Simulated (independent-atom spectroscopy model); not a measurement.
Calculated thin-foil intensities (RBEB ionisation, xraylib yields and rates) for an ideal detector. Only a fixed set of main lines is modelled (Kα, Kβ; from Sc Lℓ, Lη, Lα, Lβ1-4,6,15, Lγ1-3; from Gd Mα and Mβ, which are rough), and Siegbahn partners within 80 eV are merged at their weighted mean. Lines under 0.5 % are left out. Conditions: 80 keV beam, spectrum up to 10 keV.

Question: Every element of the compound shows at least one peak. Which elements are present, and in what ratio?

```csv
energy (keV),relative intensity
2.377,3.7
2.519,1.1
2.696,100.0
2.834,36.2
2.905,3.5
2.906,8.4
2.923,0.69
3.001,6.7
3.112,1.1
3.144,2.5
3.286,93.8
3.364,1.4
3.487,36.6
3.559,9.4
3.608,0.70
3.714,10.3
3.922,4.1
4.160,1.8
4.633,3.3
5.146,0.98
5.228,82.7
5.722,35.8
5.723,5.4
5.829,8.0
5.893,0.76
6.090,13.6
6.604,6.1
6.894,3.2
```

In this model the signal per atom, relative to the largest, is 1.00 for the peak at 2.696, 0.938 for the peak at 3.286, 0.827 for the peak at 5.228.

Answer: NdInRh. Assignments: 2.377 Rh Lℓ, 2.519 Rh Lη, 2.696 Rh Lα1,2, 2.834 Rh Lβ1, 2.905 In Lℓ, 2.906 Rh Lβ3,4, 2.923 Rh Lβ6, 3.001 Rh Lβ2,15, 3.112 In Lη, 3.144 Rh Lγ1, 3.286 In Lα1,2, 3.364 Rh Lγ2,3, 3.487 In Lβ1, 3.559 In Lβ3,4, 3.608 In Lβ6, 3.714 In Lβ2,15, 3.922 In Lγ1, 4.160 In Lγ2,3, 4.633 Nd Lℓ, 5.146 Nd Lη, 5.228 Nd Lα1,2, 5.722 Nd Lβ1, 5.723 Nd Lβ4, 5.829 Nd Lβ3, 5.893 Nd Lβ6, 6.090 Nd Lβ2,15, 6.604 Nd Lγ1, 6.894 Nd Lγ2,3. Intensity over signal per atom gives Rh 100.0/1.00 ≈ 100, In 93.8/0.938 ≈ 100, Nd 82.7/0.827 ≈ 100, in the ratio 1 : 1 : 1.
